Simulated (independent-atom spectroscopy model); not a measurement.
## X-ray reflectivity of Cr / GaN

Calculated: specular X-ray reflectivity by Parratt recursion with Névot-Croce roughness and Henke factors; no beam divergence or background; θ is the grazing angle of incidence, not 2θ. Photon energy 10000 eV; layers from the top.

| layer | density (g/cm³) | thickness (nm) | roughness of its top (nm) |
| --- | --- | --- | --- |
| Cr | 7.03 | 34.4 | 0.22 |
| GaN | 6.15 | substrate | 0.5 |

(θ (°), log₁₀ R): (0.070, -0.01), (0.090, -0.02), (0.110, -0.02), (0.130, -0.03), (0.150, -0.04), (0.170, -0.04), (0.190, -0.05), (0.210, -0.06), (0.230, -0.07), (0.250, -0.09), (0.270, -0.13), (0.290, -0.21), (0.310, -0.53), (0.330, -0.75), (0.350, -0.99), (0.370, -1.28), (0.390, -1.24), (0.410, -1.41), (0.430, -1.71), (0.450, -1.70), (0.470, -1.67), (0.490, -1.86), (0.510, -2.11), (0.530, -2.08), (0.550, -2.01), (0.570, -2.14), (0.590, -2.39), (0.610, -2.45), (0.630, -2.34), (0.650, -2.36), (0.670, -2.55), (0.690, -2.74), (0.710, -2.68), (0.730, -2.59), (0.750, -2.67), (0.770, -2.88), (0.790, -3.00), (0.810, -2.89), (0.830, -2.84), (0.850, -2.94), (0.870, -3.15), (0.890, -3.21), (0.910, -3.10), (0.930, -3.06), (0.950, -3.18), (0.970, -3.37), (0.990, -3.40), (1.010, -3.29), (1.030, -3.27), (1.050, -3.39), (1.070, -3.56), (1.090, -3.58), (1.110, -3.47), (1.130, -3.45), (1.150, -3.57), (1.170, -3.73), (1.190, -3.74), (1.210, -3.64), (1.230, -3.63), (1.250, -3.74)

The reflectivity stays below one half from 0.31° on. Away from its ends the grid shows 10 minima deeper than 0.02 in log₁₀ R, and log₁₀ R is -3.7 at 1.25°.
